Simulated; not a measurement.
ScIr: enthalpy under pressure, worked through

The calculation used DFT PBEsol, scalar-relativistic, plane waves, PAW. Settings: 420 eV cutoff, 14×14×14 k-mesh, Gaussian smearing of 0.10 eV, no spin polarisation.

The relaxed crystal:

```
Sc Ir
1.0
     3.18883    0.00000    0.00000
     0.00000    3.18883    0.00000
     0.00000    0.00000    3.18883
Sc Ir
1 1
Direct
  0.50000 0.50000 0.50000
  0.00000 0.00000 0.00000
```

Cell and atoms were relaxed at each target pressure within the start's symmetry (Pm-3m), at zero temperature; other phases can be more stable under pressure. H = E + PV with P the target; E is the free energy at the smearing used, whose derivative the pressure is, per atom and counted from zero pressure.

Spin–orbit coupling is left out, which can shift energies with elements as heavy as these.

```tsv
P (GPa)	V (Å³/atom)	E − E0 (meV)	H − H0 (meV)
0	16.213	0.0	0.0
3	15.965	2.2	301.2
8	15.577	15.4	793.1
15	15.108	48.7	1463.2
30	14.291	161.9	2837.8
60	13.127	481.2	5397.2
```

Question: Thermodynamics gives dH/dP = V along a relaxed path. Integrate V over P by the trapezoid rule and compare with the computed enthalpies.

Answer: With 1 eV/Å³ = 160.22 GPa, each step adds the mean volume times ΔP / 160.22:
| P (GPa) | ∫V dP (meV) | H − H0 (meV) | difference (meV) |
| --- | --- | --- | --- |
| 3 | 301.3 | 301.2 | 0.1 |
| 8 | 793.4 | 793.1 | 0.3 |
| 15 | 1463.8 | 1463.2 | 0.5 |
| 30 | 2840.0 | 2837.8 | 2.2 |
| 60 | 5406.9 | 5397.2 | 9.7 |

V(P) curves upward, so the trapezoid rule runs high; integrating a smooth curve through the same points (P as a polynomial of degree 4 in ln V) puts that excess at about 9.3 meV at 60 GPa, against the 9.7 meV found.

Question: At 60 GPa, how much of the enthalpy change is stored energy and how much is the PV term?

Answer: E rises by 481 meV/atom and PV is 60 × 13.127 / 160.22 = 4916 meV/atom, so PV makes 91 % of ΔH. So between rival structures at high pressure a small difference in volume can outweigh the difference in energy: 1 % of this volume is worth 49.2 meV/atom at this pressure.

Question: What bulk modulus do the lowest pressures give?

Answer: From the pressures that the runs reached, -3.06 GPa (16.497 Å³) and 2.93 GPa (15.965 Å³), B = −ΔP/Δln V = 5.99 / 0.0328 = 183 GPa, a mean over that range.

Timing: 7 of the runs behind this (inputs of 2 atoms) took 7 to 19 s of wall time each (median 8.2 s), on one thread of Arm Neoverse V2 or Intel Xeon 6975P-C (Granite Rapids). For example: PBEsol cell relaxation, 19 s. Launch command: `dft run input.yaml --threads 1 --pin off --max-ram 2560MiB --backend cpu --events-out ev --progress --plain --runs-dir out`. The hosts were shared with other jobs. The program was a development build.
